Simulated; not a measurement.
Data sheet: NbSeS (DFT)

NbSeS:
```yaml
crystal:
  lattice:
    - [3.36029, 0.00000, 0.00000]
    - [-1.68015, 2.91010, 0.00000]
    - [0.00000, 0.00000, 12.25344]
  atoms:
    - { symbol: Nb, position: [0.00000, 0.00000, 0.26623] }
    - { symbol: Nb, position: [0.00000, 0.00000, 0.73377] }
    - { symbol: Se, position: [0.33333, 0.66667, 0.87416] }
    - { symbol: Se, position: [0.66667, 0.33333, 0.12584] }
    - { symbol: S, position: [0.66667, 0.33333, 0.38897] }
    - { symbol: S, position: [0.33333, 0.66667, 0.61103] }
```

Space group P-3m1 (No. 164); conventional cell a = b = 3.360 Å, c = 12.253 Å, α = β = 90.00°, γ = 120.00°.

Method: DFT-PBEsol with PAW potentials. The cell and atoms are relaxed at this level. Other levels are named where they apply.

Cell and energy:

* **Volume per atom**: 19.97 Å³
* **Density**: 5.65 g/cm³
* **Formation energy from the elements (no fitted shifts)**: -1.01 eV/atom

Electronic structure:

* **Electronic character**: metallic (no gap)
* **Density of states at the Fermi level**: 0.97 states/eV per atom (mean over ±0.08 eV)
* **Gap with spin–orbit coupling**: none (metallic)

Magnetism:

* **Magnetic order**: non-magnetic (starting moments vanished)

Phonons:

- Highest zone-centre frequency = 46.2 meV
- Zone-centre stability = no imaginary mode at Γ

The first step of the workflow began from a Materials Project structure, measured or hypothetical; the Crystallography Open Database copy checked does not list it. Whether it is the stable phase at ambient conditions was not checked. The cell was relaxed with PBEsol under the symmetry of its start. The workflow began spin-polarised and lost its moments. A crystal of weakly bound layers computed without a dispersion correction: the cell and the soft elastic constants depend strongly on that. As this level gives no gap, phonon frequencies hold no LO–TO term and depend on the k-mesh and smearing (Fermi–Dirac, 0.1 eV here). The references are the lowest solids computed at this level, not always the standard phases. Scalar-relativistic: spin–orbit coupling is off unless named, which matters more the heavier the elements.

Potentials: the later of the program's two PAW sets.
